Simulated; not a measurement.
## Property card for two-dimensional BaO

BaO:
```yaml
crystal:
  lattice:
    - [4.42343, 0.00000, 0.00000]
    - [-2.21171, 3.83080, 0.00000]
    - [0.00000, 0.00000, 32.00000]
  atoms:
    - { symbol: Ba, position: [0.33333, 0.66667, 0.45583] }
    - { symbol: O, position: [0.66667, 0.33333, 0.46483] }
    - { symbol: O, position: [0.33333, 0.66667, 0.53517] }
    - { symbol: Ba, position: [0.66667, 0.33333, 0.54417] }
```
The layer is periodic in x and y and isolated along z.

Method: the unnamed program at the PBE level (PAW). Lattice and atoms are relaxed at this level; other levels are named.

Structure:

- In-plane lattice: a = 4.423 Å
- Distance between the outermost nuclei: 2.83 Å

Electronic structure:

- Band gap: 1.53 eV (indirect)
- Valence-band maximum: at K
- Conduction-band minimum: at Γ
- Ionisation potential (Kohn–Sham): 2.62 eV
- Electron affinity (Kohn–Sham): 1.09 eV
- Electron effective mass, in the valley at Γ: 0.82 mₑ
- Hole effective mass, in the valley at K: 1.1 mₑ
- Electron effective mass with spin–orbit coupling, in the valley at Γ: 0.82 mₑ
- Hole effective mass with spin–orbit coupling, in the valley at K: 1.1 mₑ
- Gap with spin–orbit coupling: 1.52 eV

Space group P-3m1. The layer was typed in or built on a layer type; whether it exists free-standing was not checked. The cell was relaxed with PBE under the symmetry of its start; whether a distortion lowers the energy is not shown. Spin–orbit coupling is left out wherever it is not named.

Potentials: the later of the program's two PAW sets.
